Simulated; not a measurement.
ScBeNO in space group P3m1 (No. 156; Sc on 1b, Be on 1c, O on 1b, N on 1c) under volume change, DFT-PBE+D3(BJ) with PAW potentials, shape and atoms relaxed at each volume.

| V (Å³/atom) | E − E(relaxed) (meV/atom) | P (GPa) | gap on the k-mesh (eV) |
|---|---|---|---|
| 10.096 | 45.3 | 15.53 | 3.22 |
| 10.429 | 19.2 | 9.67 | 3.20 |
| 10.762 | 4.6 | 4.54 | 3.17 |
| 11.094 | 0.0 | 0.01 | 3.12 |
| 11.427 | (withheld) | (withheld) | (withheld) |
| 11.760 | (withheld) | (withheld) | (withheld) |
| 12.093 | 34.4 | -10.30 | 2.89 |

Q: Complete the blanks.

A: 
- 11.427, E − E(relaxed) (meV/atom): 4.2
- 11.427, P (GPa): -3.95
- 11.427, gap on the k-mesh (eV): 3.04
- 11.760, E − E(relaxed) (meV/atom): 16.0
- 11.760, P (GPa): -7.35
- 11.760, gap on the k-mesh (eV): 2.96

Q: What does a third-order Birch–Murnaghan fit give for V₀, B₀ and B′?

A: V₀ = 11.10 Å³/atom, B₀ = 140 GPa, B′ = 3.5.

Q: How does the gap respond to pressure on average, by a straight-line fit against ln V over all seven volumes?

A: dE_g/d ln V ≈ -1.9 eV, so dE_g/dP = −(dE_g/d ln V)/B₀ ≈ 14 meV/GPa (for the gap sampled on this mesh). The response isn't constant: the gap changes more slowly with volume under compression than under expansion.

The start of the workflow was typed in or built on a structure type; neither database checked (COD, Materials Project) lists it. Whether it is the stable phase at ambient conditions was not checked. Symmetry was held in the PBE+D3(BJ) relaxation; its stability against distortions is not shown here. The run is not spin-polarised. The volume moved by -22 % from the start of the relaxation.

Potentials: the earlier of the program's two PAW sets.
